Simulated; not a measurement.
A starting guess for Au:

```xyz
1
Lattice="0.0000 2.0400 2.0400 2.0400 0.0000 2.0400 2.0400 2.0400 0.0000" Properties=species:S:1:pos:R:3 pbc="T T T"
Au     0.0000     0.0000     0.0000
```

What pressure does the unnamed program at the LDA level (PAW) find here?

-4.4 GPa.

Cell and atoms are relaxed under the start's symmetry. What changes?

The volume shrinks by 2.4 % and the energy changes by -6 meV/atom; space group Fm-3m. Structure at the end of this first relaxation, on a 14×14×14 k-mesh:
```xyz
1
Lattice="0.0000 2.0239 2.0239 2.0239 0.0000 2.0239 2.0239 2.0239 0.0000" Properties=species:S:1:pos:R:3 pbc="T T T"
Au     0.0000     0.0000     0.0000
```

Symmetry was held in the LDA relaxation. Spin–orbit coupling is left out wherever it is not named.

Potentials: the later of the program's two PAW sets.
